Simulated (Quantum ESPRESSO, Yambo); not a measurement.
A free-standing MoSe₂ monolayer (symmetry P-6m2, slab cell 16.3 Å high) has a direct PBE gap at K (PBE (stringent potentials; Quantum ESPRESSO, PseudoDojo norm-conserving, 104 Ry, no spin-orbit coupling)). One step of 0.0982 1/Å from K towards Γ, the lowest conduction band rises by 0.0626 eV and the highest valence band falls by 0.0574 eV. Yambo's RPA (24×24×1 mesh) gives an in-plane polarisability α = 7.91 Å.

### Question
Estimate the masses and the exciton binding energy from the screened two-dimensional hydrogen model, E_b = 8μ/(1 + √(1 + 32παμ/3))² in atomic units.

### Answer
With ΔE = ħ²k²/2m and ħ²/2m0 = 3.810 eV Å²: m_e = 3.810 × 0.0982² / 0.0626 = 0.587 m0, m_h = 0.640 m0, so μ = m_e m_h/(m_e + m_h) = 0.306 m0. α = 14.9 bohr, 32παμ/3 = 153.3, and E_b = 0.0136 Ha = 0.37 eV. One finite step overestimates masses where bands are non-parabolic, and one direction stands for all. Convergence of the RPA response with its 24×24×1 mesh was not tested. Spin-orbit splittings are left out.

Geometry relaxed with PBE+D3(BJ); primitive cell a = b = 3.283 Å, c = 16.300 Å, α = β = 90.00°, γ = 120.00°.
